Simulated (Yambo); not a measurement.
Consider the following.

```xyz
3
Lattice="4.2207 0.0000 0.0000 -2.1104 3.6553 0.0000 0.0000 0.0000 16.4000" Properties=species:S:1:pos:R:3 pbc="T T T"
Cd     0.0000     0.0000     0.0000
I      0.0000     2.4369    -1.7003
I      2.1104     1.2184     1.7003
```

Workflow: PBEsol (pw.x of Quantum ESPRESSO, ONCV potentials, no spin-orbit coupling), then G0W0 in Yambo (6×6×1 Γ-centred k mesh, bands 5 to 126 and a 6 Ry block in the screening, 126 bands in G with the Bruneval-Gonze terminator, plasmon pole fitted at 27.2 eV, slab-truncated Coulomb interaction, stochastic integration of W near q = 0).

Question: Give the PBEsol and G0W0 gaps between the band edges found on this mesh, and say where the edges lie.

Answer: Edges: Γ → M. PBEsol: 2.46 eV; G0W0: 4.53 eV. Nearest settings tried, and what they do to the gap: 82 bands in W, 82 bands in G: +62 meV; 5 Ry block (329 vectors against 463): -25 meV. Not varied: mesh, cell height. So the settings aren't converged at that level. Spin-orbit coupling is left out, which matters for elements this heavy: edges can move by tenths of an eV.

Geometry relaxed with PBEsol.

This is a model layer cut from the bulk structure; whether it is stable on its own was not checked.
